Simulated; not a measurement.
An input:

Input:
```yaml
crystal:
  lattice:
    - [7.0986249711, 0.0, 0.0]
    - [0.0, 3.9204232901, 0.0]
    - [0.0, 0.0, 5.4060449609]
  atoms:
    - { symbol: Zr, position: [0.1777152707, 0.25, 0.6318746926] }
    - { symbol: Zr, position: [0.8222847293, 0.75, 0.3681253074] }
    - { symbol: Zr, position: [0.3222847293, 0.75, 0.1318746926] }
    - { symbol: Zr, position: [0.6777152707, 0.25, 0.8681253074] }
    - { symbol: Ge, position: [0.0474293189, 0.25, 0.1530627823] }
    - { symbol: Ge, position: [0.9525706811, 0.75, 0.8469372177] }
    - { symbol: Ge, position: [0.4525706811, 0.75, 0.6530627823] }
    - { symbol: Ge, position: [0.5474293189, 0.25, 0.3469372177] }
kpoints:
  mp_grid: { grid: [6, 11, 8] }
  band_path:
    path:
      - [[0.0, 0.0, 0.0], [0.5, 0.0, 0.0], [0.5, 0.5, 0.0], [0.0, 0.5, 0.0], [0.0, 0.0, 0.0], [0.0, 0.0, 0.5], [0.5, 0.0, 0.5], [0.5, 0.5, 0.5], [0.0, 0.5, 0.5], [0.0, 0.0, 0.5]]  # Γ-X-S-Y-Γ-Z-U-R-T-Z
      - [[0.5, 0.0, 0.0], [0.5, 0.0, 0.5]]  # X-U
      - [[0.0, 0.5, 0.0], [0.0, 0.5, 0.5]]  # Y-T
      - [[0.5, 0.5, 0.0], [0.5, 0.5, 0.5]]  # S-R
    npoints: 9
hamiltonian:
  xc: r2scan
  pseudopotentials: { paw: { folder: ./paw }, kind: paw }
scf:
  n_extra_bands: 16
  convergence: { dr2_threshold: 0.0000000001 }
  occupations: { method: gaussian, width: 0.05 }
checkpoint: { write: metal.run }
output:
  forces: true
  stress: true
  eigenvalues: true
  cutoff_correction: 700 eV
  dos:
    e_range: [-15.0, 12.0]
    de: 0.05
    nscf_kmesh: { grid: [9, 16, 12] }
    projected: { site_lists: { cell: [Ge, Zr] } }
```

Q: How many symmetry operations and irreducible k-points will the run report?

A: 8 operations, 120 of 528 k-points.

Q: With a cutoff of 500 eV, how many plane waves at Γ?

A: 3805.

It took about 7 core-minutes (a rough figure) on shared server cores.

Space group Pnma. The workflow started from a Materials Project entry (that database holds measured and hypothetical structures alike); the Crystallography Open Database copy checked does not list it. Whether it is the stable phase at ambient conditions was not checked. Symmetry was held in the r²SCAN relaxation; whether a distortion lowers the energy is not shown. No spin polarisation was allowed.

Potentials: the earlier of the program's two PAW sets. The files were generated under PBE; for other functionals the program regenerates the frozen cores, and for LDA and PBEsol the local potential too.

The program is a plane-wave DFT code.
